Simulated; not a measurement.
CsCaH$_{3}$ (cubic perovskite, Pm-3m) under volume change, the unnamed program at the LDA level (PAW), scaled uniformly.

| V (Å³/atom) | E − E(relaxed) (meV/atom) | P (GPa) | gap on the k-mesh (eV) |
|---|---|---|---|
| 16.234 | 14.9 | 3.19 | 2.49 |
| 16.770 | 6.3 | 1.97 | 2.55 |
| 17.305 | 1.5 | 0.92 | 2.61 |
| 17.840 | 0.0 | 0.01 | 2.67 |
| 18.375 | 1.3 | -0.78 | 2.71 |
| 18.910 | 5.1 | -1.47 | 2.76 |
| 19.446 | 11.1 | -2.07 | 2.79 |

### Question
What does a third-order Birch–Murnaghan fit give for V₀, B₀ and B′?

### Answer
V₀ = 17.85 Å³/atom, B₀ = 28.3 GPa, B′ = 3.7.

### Question
How does the gap respond to pressure near equilibrium?

### Answer
dE_g/d ln V ≈ 1.7 eV, so dE_g/dP = −(dE_g/d ln V)/B₀ ≈ -59 meV/GPa (for the gap sampled on this mesh).

The workflow started from a Materials Project entry (that database holds measured and hypothetical structures alike); the Crystallography Open Database copy checked does not list it. Whether it is the stable phase at ambient conditions was not checked. The LDA relaxation kept the symmetry of its start; phonons on a q-mesh show no instability. Scalar-relativistic: spin–orbit coupling is off unless named, which matters more the heavier the elements.

Potentials: the later of the program's two PAW sets.
